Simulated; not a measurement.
GeO2 (rutile, P4_2/mnm) at seven volumes, DFT-PBEsol with PAW potentials, shape and atoms relaxed at each. One row is withheld.

| V (Å³/atom) | P (GPa) | gap on the k-mesh (eV) |
|---|---|---|
| 8.579 | 27.26 | 2.81 |
| 8.861 | ? | ? |
| 9.144 | 7.40 | 1.93 |
| 9.427 | 0.00 | 1.56 |
| 9.710 | -5.96 | 1.25 |
| 9.993 | -10.66 | 1.00 |
| 10.276 | -14.16 | 0.81 |

Task: Fit the shown pressures and predict the withheld one.

Result: P = (3/2)B₀(x^(7/2) − x^(5/2))[1 + (3/4)(B′ − 4)(x − 1)] with x = (V₀/V)^(2/3). Least squares on the six rows gives V₀ = 9.427 Å³/atom, B₀ = 217 GPa, B′ = 6.19. At V = 8.861, x = 1.0421 and P = 16.26 GPa. The run itself gave 16.40 GPa.

Task: Do the same for the gap.

Result: A parabola in y = ln(V/V₀) gives E_g = 1.56 + (-10.9)y + (25)y² eV; at y = -0.0619 that is 2.33 eV. The run gave 2.35 eV.

All cells were held in the rutile symmetry; phonons on a q-mesh, run only at the zero-pressure volume, show no instability there. Under strong compression rutile GeO2 can distort to the CaCl2 type, which these runs can't show. Spin–orbit coupling is left out wherever it is not named.

Potentials: the earlier of the program's two PAW sets. The files were generated under PBE; for other functionals the program regenerates the frozen cores, and for LDA and PBEsol the local potential too.
